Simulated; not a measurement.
Si:
```
Si
1.0
    5.40457     0.00000     0.00000
    0.00000     5.40457     0.00000
    0.00000     0.00000    26.00000
Si
4
Direct
  0.79617   0.50000   0.50000
  0.20383   0.50000   0.50000
  0.50000   0.79617   0.50000
  0.50000   0.20383   0.50000
```
Free-standing layer in the xy plane with vacuum along z and no interaction between images.

Relaxed with r²SCAN+D4. Special points in fractions of this cell's reciprocal vectors: M (0.500, 0.500, 0.000); Γ (0.000, 0.000, 0.000); X (0.000, 0.500, 0.000).

### Question
List the band energies nearest the Fermi level at these points for r²SCAN+D4 (plane waves, PAW).

### Answer
In eV from the Fermi level; about four levels below and three above (degenerate sets whole), none deeper than 8.9 eV; points with the same levels are listed once.

```csv
k,below,above
M,-2.02 -2.02 -1.57 -0.98 -0.98,1.63 2.02 3.44
Γ,-6.50 -6.50 -5.41 -3.16 -1.79,0.92 1.69 1.69
X,-3.05 -2.56 -2.54 -1.10,1.59 1.71 2.08
```

Space group P4/mmm. The layer was typed in or built on a layer type; whether it exists free-standing was not checked. It is flat by the symmetry kept. The cell was relaxed with r²SCAN+D4 under the symmetry of its start; whether a distortion lowers the energy is not shown.

Potentials: the later of the program's two PAW sets.
